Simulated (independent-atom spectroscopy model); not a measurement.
**KNaCaThSi₈O₂₀: electron-excited X-ray lines**

Material: KNaCaThSi₈O₂₀, density 3.451 g/cm³ (from a DFT-relaxed cell). Calculated thin-foil intensities (RBEB ionisation, xraylib yields and rates) for an ideal detector. Only a fixed set of main lines is modelled (Kα, Kβ; from Sc Lℓ, Lη, Lα, Lβ1-4,6,15, Lγ1-3; from Gd Mα and Mβ, which are rough), and Siegbahn partners within 80 eV are merged at their weighted mean. Lines under 0.5 % are left out.

Input settings:

```yaml
task: "edx"
elements: ["K", "Na", "Ca", "Th", "Si", "O"]
counts: [1, 1, 1, 1, 8, 20]
density: 3.451   # g/cm^3
beam_energy: 200.0   # keV
range_end: 20   # keV
```

Conditions: 200 keV beam, spectrum up to 20 keV.

Peaks as energy (keV) (assignment, relative intensity): 0.525 (O Kα1,2, 100.0), 1.041 (Na Kα1,2, 6.9), 1.740 (Si Kα1,2, 67.0), 1.836 (Si Kβ1,3, 1.9), 2.996 (Th Mα1,2, 17.8), 3.147 (Th Mβ, 10.4), 3.313 (K Kα1,2, 9.7), 3.590 (K Kβ1,3, 1.1), 3.690 (Ca Kα1,2, 9.8), 4.013 (Ca Kβ1,3, 1.2), 11.118 (Th Lℓ, 0.52), 12.809 (Th Lα2, 0.88), 12.968 (Th Lα1, 7.7), 15.619 (Th Lβ2,15, 1.8), 16.202 (Th Lβ1, 2.7), 18.980 (Th Lγ1, 0.61).

Problem. How do the shares of the listed intensity compare with the atomic fractions?

Solution. O: 41.7 % of the intensity, 62.5 % of the atoms; Si: 28.7 % of the intensity, 25.0 % of the atoms; Th: 17.7 % of the intensity, 3.1 % of the atoms; Ca: 4.6 % of the intensity, 3.1 % of the atoms; K: 4.5 % of the intensity, 3.1 % of the atoms; Na: 2.9 % of the intensity, 3.1 % of the atoms. Ionisation cross sections and fluorescence yields differ from line to line.
